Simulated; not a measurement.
Ba(MgAs)$_{2}$ (space group P-3m1)

```yaml
crystal:
  lattice:
    - [4.41446, 0.00000, 0.00000]
    - [-2.20723, 3.82304, 0.00000]
    - [0.00000, 0.00000, 7.57116]
  atoms:
    - { symbol: Ba, position: [0.00000, 0.00000, 0.00000] }
    - { symbol: Mg, position: [0.66667, 0.33333, 0.37588] }
    - { symbol: Mg, position: [0.33333, 0.66667, 0.62412] }
    - { symbol: As, position: [0.66667, 0.33333, 0.72992] }
    - { symbol: As, position: [0.33333, 0.66667, 0.27008] }
```

The slice is a (1 -1 0 0) plane (indices of the conventional cell) through the point (0.333, 0.667, 0.624) (fractional), spanned by u = [110] and v = [001] in vectors of this cell: u (4.41 Å) and v (7.57 Å, at 90° to u). It covers one period; positions are fractions (u, v).

These are LDA (plane waves to 420 eV, PAW, scalar-relativistic) values and carry that method's errors. k mesh 9×9×5. These are valence fields of a PAW run, semicore shells included where kept as valence: close to a nucleus they are smooth pseudo fields. Ba(MgAs)2 was relaxed with its symmetry unable to fall. This structure of Ba(MgAs)2 comes from the Materials Project and wasn't matched to a measured cell, so whether it has been observed is unchecked.

Problem. The ELF has a maximum in the middle third of the Mg–As line. Where, and how high?

Solution. 0.75, 1.5 Å from Mg.

Problem. What is the valence density on the shortest Mg–As line in this plane (2.68 Å), at its minimum between the atoms?

Solution. 0.19 e/Å³.

Problem. What is the ELF at the density minimum of the shortest Mg–As line in this plane (2.68 Å)?

Solution. 0.2.

Problem. Sketch the valence electron density on this plane as a map.

Solution. 
```
|@@%%**--::....................::--**%%|
|##**==::........................::==**|
|==--::::........................::::--|
|::::::::........................::::::|
|::::::::::........    ........::::::::|
|------::::::......    ......::::::----|
|====----::::::............::::::----==|
|++====----::::............::::----====|
|##**++==----::::........::::----==++**|
|@@%%##++==--::::........::::--==++##%%|
|@@@@##++==--::::........::::--==++##@@|
|@@@@##++==--::::........::::--==++##@@|
|%%%%**++==--::::........::::--==++**%%|
|****++==----::............::----==++**|
|======----::::............::::----====|
|--------::::................::::------|
|::::::::::......::::::::......::::::::|
|::::..........::::::::::::..........::|
|..............::::----::::............|
|          ....::::----::::....        |
|          ....::::----::::....        |
|          ....::::::::::::....        |
|          ....::::::::::::....        |
|          ....::::::::::::....        |
|        ......::::::::::::......      |
|    ........::::::::::::::::........  |
|..........::::::::::::::::::::........|
|::......::::::::::----::::::::::......|
|==--::::::::::::::----::::::::::::::--|
|##**==::::::::::::::::::::::::::::==**|
|@@%%**--::::::::::::::::::::::::--**%%|
|@@@@##==::::::::::::::::::::::::==##@@|
```
Scale: ten equal steps from -1.58 (start of ' ') to 1.51 (end of '@'), in the order ' .:-=+*#%@'. Values: log₁₀ of the valence density in e/Å³. The map has 19 points along u (two characters each, u = 0 at the left) and 32 along v (v = 0 in the bottom row). The scale is logarithmic, as a density can span decades between atoms and voids.
